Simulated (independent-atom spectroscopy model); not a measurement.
# X-ray fluorescence of LaH₃O₃

Material: LaH₃O₃, density 4.46 g/cm³ (from a DFT-relaxed cell). Calculated with the Sherman equation for a thick sample under monochromatic light: primary fluorescence only, ideal detector. Only a fixed set of main lines is modelled (Kα, Kβ; from Sc Lℓ, Lη, Lα, Lβ1-4,6,15, Lγ1-3; from Gd Mα and Mβ, which are rough), and Siegbahn partners within 80 eV are merged at their weighted mean. Lines under 1 keV or 0.3 % are left out.

Conditions: 22.163 keV photons, incidence 45°, take-off 45° from the surface.

```
energy (keV)  assignment  relative intensity  depth (μm)
       4.121       La Lℓ                 2.9         4.6
       4.529       La Lη                 1.5         5.8
       4.649    La Lα1,2               100.0         6.1
       5.042      La Lβ1                72.3         7.4
       5.062      La Lβ4                18.7         7.5
       5.143      La Lβ3                29.8         7.8
       5.212      La Lβ6                 1.2         8.0
       5.384   La Lβ2,15                23.1         8.6
       5.792      La Lγ1                 6.5         4.0
       6.069    La Lγ2,3                 5.0         3.4
```

The depth is the 1/e sampling depth of each line in this geometry.

No peak is listed for H, O: its lines are not excited, lie outside the range or fall under the cut.
